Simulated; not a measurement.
A starting guess for Hf:

```
CELL_PARAMETERS angstrom
      3.20000     0.00000     0.00000
     -1.60000     2.77128     0.00000
      0.00000     0.00000     5.06240
ATOMIC_POSITIONS crystal
  Hf 0.33333 0.66667 0.75000
  Hf 0.66667 0.33333 0.25000
```

Q: What pressure does PBE+D3(BJ) in a plane-wave PAW code find here?

A: -2.9 GPa.

Q: Cell and atoms are relaxed under the start's symmetry. What changes?

A: The volume shrinks by 2.6 % and the energy changes by -5 meV/atom; space group P6_3/mmc. Structure at the end of this first relaxation, on a 12×12×7 k-mesh:
```
CELL_PARAMETERS angstrom
      3.17100     0.00000     0.00000
     -1.58550     2.74616     0.00000
      0.00000     0.00000     5.01939
ATOMIC_POSITIONS crystal
  Hf 0.33333 0.66667 0.75000
  Hf 0.66667 0.33333 0.25000
```

The cell was relaxed with PBE+D3(BJ) under the symmetry of its start. The run is not spin-polarised. The pairwise dispersion correction was not fitted to metals. Scalar-relativistic: spin–orbit coupling is off unless named, which matters more the heavier the elements.

Potentials: the earlier of the program's two PAW sets.
